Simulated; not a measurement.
TiSi₂ (Cmcm), relaxed with PBEsol (plane waves, PAW): a = 3.5151 Å, b = 13.3445 Å, c = 3.5570 Å, α = β = γ = 90.00°.

- ΔH_f (eV/atom): -0.67
- B₀ by P(V) fit (GPa): 137

### Question
The same phase is relaxed and computed with r²SCAN in the same code. What are the cell and these values now?

### Answer
a = 3.5273 Å, b = 13.5220 Å, c = 3.5656 Å, α = 90.00°, β = 90.00°, γ = 90.00°.

- ΔH_f (eV/atom): -0.54
- B₀ by P(V) fit (GPa): 130

All cells were relaxed under the symmetry of their starts (and spin orders); stability against distortions was not tested throughout. Named crystals with no word on spin ran without spin polarisation.

Potentials: the earlier of the program's two PAW sets. The files were generated under PBE; for other functionals the program regenerates the frozen cores, and for LDA and PBEsol the local potential too.

The program is a plane-wave DFT code.

Formation energies count from the lowest solids of the elements computed at the same level, not from gases.
